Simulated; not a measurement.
Ti₃N₂O₂:
```
CELL_PARAMETERS angstrom
      3.00598     0.00000     0.00000
     -1.50299     2.60326     0.00000
      0.00000     0.00000    40.00000
ATOMIC_POSITIONS crystal
  O  0.00000 0.00000 0.41483
  Ti 0.33333 0.66667 0.43814
  N  0.66667 0.33333 0.46900
  Ti 0.00000 0.00000 0.50000
  N  0.33333 0.66667 0.53100
  Ti 0.66667 0.33333 0.56186
  O  0.00000 0.00000 0.58517
```
Free-standing layer in the xy plane with vacuum along z and no interaction between images.

Relaxed with PBE.

Task: Tabulate the total density of states from the unnamed program at the PBE level (PAW).

Result: States/eV per cell of 7 atoms, means over 0.25 eV bins, energy of the bin centre from the Fermi level.

| E (eV) | total |
|---|---|
| -7.90 | 0.00 |
| -7.65 | 0.79 |
| -7.40 | 1.20 |
| -7.15 | 1.96 |
| -6.90 | 3.74 |
| -6.65 | 2.72 |
| -6.40 | 3.82 |
| -6.15 | 5.97 |
| -5.90 | 11.45 |
| -5.65 | 4.66 |
| -5.40 | 8.59 |
| -5.15 | 8.90 |
| -4.90 | 4.00 |
| -4.65 | 4.44 |
| -4.40 | 8.32 |
| -4.15 | 5.45 |
| -3.90 | 5.85 |
| -3.65 | 5.27 |
| -3.40 | 5.07 |
| -3.15 | 1.40 |
| -2.90 | 0.89 |
| -2.65 | 0.96 |
| -2.40 | 0.56 |
| -2.15 | 0.00 |
| -1.90 | 0.00 |
| -1.65 | 0.00 |
| -1.40 | 0.12 |
| -1.15 | 1.23 |
| -0.90 | 1.33 |
| -0.65 | 1.55 |
| -0.40 | 2.03 |
| -0.15 | 1.39 |
| 0.10 | 3.19 |
| 0.35 | 5.96 |
| 0.60 | 2.97 |
| 0.85 | 5.51 |
| 1.10 | 7.44 |
| 1.35 | 11.17 |
| 1.60 | 10.45 |
| 1.85 | 6.81 |
| 2.10 | 9.82 |
| 2.35 | 5.74 |
| 2.60 | 2.33 |
| 2.85 | 1.70 |
| 3.10 | 2.39 |
| 3.35 | 6.23 |
| 3.60 | 6.34 |
| 3.85 | 7.93 |
| 4.10 | 2.22 |
| 4.35 | 2.90 |

Space group P-3m1 (M3X2T2 MXene-type). The layer was typed in or built on a layer type; whether it exists free-standing was not checked. The cell was relaxed with PBE under the symmetry of its start; its stability against distortions is not shown here. No spin polarisation was allowed. Without spin polarisation and U, an open-shell compound can come out a false metal.

Potentials: the later of the program's two PAW sets.
